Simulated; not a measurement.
The relaxed structure here is a generated cell of Mo: the first start was made by placing the elements on the sites of a structure type, and the end was not matched to a known phase here, so it may be hypothetical. Known forms of Mo include space group No. 229.

A relaxed structure of Mo. Level of theory: r2SCAN (plane waves to 500 eV, PAW, scalar-relativistic).

```
CELL_PARAMETERS angstrom
      5.02760     0.00000     0.00000
      0.00000     5.02760     0.00000
      0.00000     0.00000     5.02760
ATOMIC_POSITIONS crystal
  Mo 0.25000 0.00000 0.50000
  Mo 0.75000 0.00000 0.50000
  Mo 0.00000 0.50000 0.25000
  Mo 0.00000 0.50000 0.75000
  Mo 0.50000 0.25000 0.00000
  Mo 0.50000 0.75000 0.00000
  Mo 0.00000 0.00000 0.00000
  Mo 0.50000 0.50000 0.50000
```

**Question.** Find the space group and the Wyckoff positions (tolerance 0.01 Å).

**Answer.** Space group Pm-3n (No. 223); a = b = c = 5.0276 Å, α = β = γ = 90.00°

```json
[
 {"atom": "Mo", "site": "6c", "symmetry": "-4m.2", "x": "0.0000", "y": "0.5000", "z": "0.2500"},
 {"atom": "Mo", "site": "2a", "symmetry": "m-3.", "x": "0.0000", "y": "0.0000", "z": "0.0000"}
]
```

**Question.** Give the shortest distances between elements (the closest pairs, up to four, under 3.6 Å).

**Answer.** Mo–Mo 2.51 Å.

The volume per atom is 15.89 Å³. The band gap comes out as zero (metallic). The density of states at the Fermi level is about 0.58 states/eV/atom (0.05 eV Fermi–Dirac broadening, 9×9×9 k-mesh).

No spin polarisation in the result.

The run could not lose the symmetry of its start; a randomly shaken copy of 8 atoms returns to this structure.

All atoms sit on sites fixed by symmetry, so only the cell could relax.
